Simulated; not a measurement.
## Screening candidate structures of MnB5

Theory: DFT PBE, scalar-relativistic, plane waves, PAW. The screen uses 420 eV, coarse Γ-centred meshes (up to 0.6 Å⁻¹ on the start cell), Gaussian smearing of 0.2 eV, tolerances of 0.08 eV/Å and 0.8 GPa and 16 steps at most, with the symmetry of each start kept. Magnetic atoms start with parallel moments. Energies are free energies per atom, good to about 0.1 eV/atom between metallic cells, end volumes are rough, and groups of ends are read at 0.1 Å.

The candidates are structure types from databases with the species swapped, cells proposed by chemical analogy and random cells on Wyckoff sites, with guessed sizes. Not shown: 4 further candidates, unfinished, in doubt or set aside.

| # | made from | sites | V start (Å³/atom) |
| --- | --- | --- | --- |
| 1 | HoFe5 cell (P6/mmm) | Mn 1a; B 2c, 3g | 8.8 |
| 2 | random sites (I4/mmm) | Mn 2a; B 2b, 8j | 9.0 |
| 3 | random sites (P-62m) | Mn 1a; B 3g, 2e | 10.4 |
| 4 | TmCu5 cell (F-43m) | Mn 4a; B 16e, 4c | 7.3 |
| 5 | proposed by analogy (Immm) | Mn 2a; B 8l, 2d | 8.2 |
| 6 | random sites (P6/mmm) | Mn 1a; B 2c, 2e, 1b | 9.8 |
| 7 | random sites (P4mm) | Mn 1b; B 4d, 1a | 8.6 |
| 8 | random sites (R-3m) | Mn 3a; B 6c, 9d | 8.2 |
| 9 | proposed by analogy (P6/mmm) | Mn 1a; B 4h, 1b | 8.2 |
| 10 | random sites (P4/mmm) | Mn 1b; B 4l, 1a | 9.2 |
| 11 | random sites (P6/mmm) | Mn 1b; B 3f, 2e | 10.0 |
| 12 | random sites (Cmmm) | Mn 2a; B 8q, 2b | 8.3 |
| 13 | random sites (F-43m) | Mn 4d; B 16e, 4c | 9.6 |
| 14 | CaMg5 cell (P-62m) | Mn 1b; B 3f, 2d | 11.4 |
| 15 | HoCu5 cell (F-43m) | Mn 4a; B 4d, 16e | 8.4 |
| 16 | random sites (P4mm) | Mn 1a; B 4f, 1a | 10.4 |
| 17 | random sites (P6/mmm) | Mn 1b; B 4h, 1a | 10.1 |
| 18 | random sites (Cmmm) | Mn 2a; B 8n, 2b | 10.0 |
| 19 | random sites (P4/mmm) | Mn 1a; B 4l, 1d | 8.4 |
| 20 | random sites (I4/mmm) | Mn 2a; B 8i, 2b | 10.2 |
| 21 | proposed by analogy (P6/mmm) | Mn 1a; B 2c, 3g | 8.2 |
| 22 | proposed by analogy (R-3m) | Mn 3a; B 3b, 6c, 6c | 8.2 |
| 23 | random sites (P-3m1) | Mn 1a; B 2d, 1b, 2c | 10.5 |
| 24 | random sites (P6/mmm) | Mn 1a; B 4h, 1b | 9.8 |
| 25 | proposed by analogy (P-6m2) | Mn 1a; B 1d, 2h, 2i | 8.2 |

Question: Rank the ends, and say which starts fall together.

Answer: The lowest end has space group R-3m (No. 166) and 7.4 Å³/atom; only candidate 22 reaches it. The lowest start before relaxing, candidate 22, is that one. 1 other end lies within 0.1 eV/atom of it, so the top isn't resolved yet.

| # | E start (eV/atom) | E end (eV/atom) | end group | V end (Å³/atom) | finished | same end as |
| --- | --- | --- | --- | --- | --- | --- |
| 22 | 0.13 | 0.00 | R-3m | 7.4 | yes | - |
| 25 | 0.13 | 0.05 | P-6m2 | 7.5 | yes | - |
| 12 | 1.71 | 0.24 | Cmmm | 7.5 | stopped early | - |
| 5 | 0.70 | 0.24 | Immm | 6.7 | yes | - |
| 23 | 1.89 | 0.26 | P-3m1 | 8.7 | yes | - |
| 8 | 0.88 | 0.30 | R-3m | 7.5 | yes | - |
| 9 | 0.46 | 0.42 | P6/mmm | 7.4 | yes | - |
| 24 | 0.87 | 0.42 | P6/mmm | 7.4 | yes | 9 |
| 16 | 2.83 | 0.46 | P4/mmm | 10.3 | yes | - |
| 15 | 0.83 | 0.48 | F-43m | 6.4 | yes | - |
| 4 | 0.58 | 0.48 | F-43m | 6.4 | yes | 15 |
| 18 | 2.70 | 0.49 | Cmmm | 8.1 | yes | - |
| 7 | 4.41 | 0.51 | P4/mmm | 10.0 | yes | - |
| 17 | 1.18 | 0.53 | P6/mmm | 6.6 | yes | - |
| 2 | 0.70 | 0.62 | I4/mmm | 8.8 | yes | - |
| 14 | 1.87 | 0.68 | P-62m | 6.7 | yes | - |
| 1 | 1.10 | 0.69 | P6/mmm | 6.6 | yes | - |
| 21 | 0.85 | 0.70 | P6/mmm | 6.6 | yes | 1 |
| 10 | 2.77 | 0.81 | P4/mmm | 14.5 | yes | - |
| 6 | 1.43 | 0.97 | P6/mmm | 12.0 | yes | - |
| 3 | 2.86 | 0.97 | P6/mmm | 10.4 | yes | - |
| 11 | 1.10 | 0.98 | P6/mmm | 10.4 | yes | 3 |
| 20 | 2.21 | 1.21 | I4/mmm | 9.7 | yes | - |
| 19 | 4.25 | 1.35 | P4/mmm | 9.6 | stopped early | - |
| 13 | 2.55 | 1.62 | F-43m | 13.2 | yes | - |

Energies count from the lowest end; groups are read at 0.1 Å. Cells stopped early, at the step cap or the time limit, are upper bounds. Ends are matched loosely, so a merged end can be a slightly distorted copy, and ends listed apart can be strained forms of one structure.

Other magnetic orders may lie lower. The runs shown took about 50 CPU minutes on AMD EPYC (Zen 3), a shared host. Some types were kept out of the candidates beforehand, so the set may lack a known form.
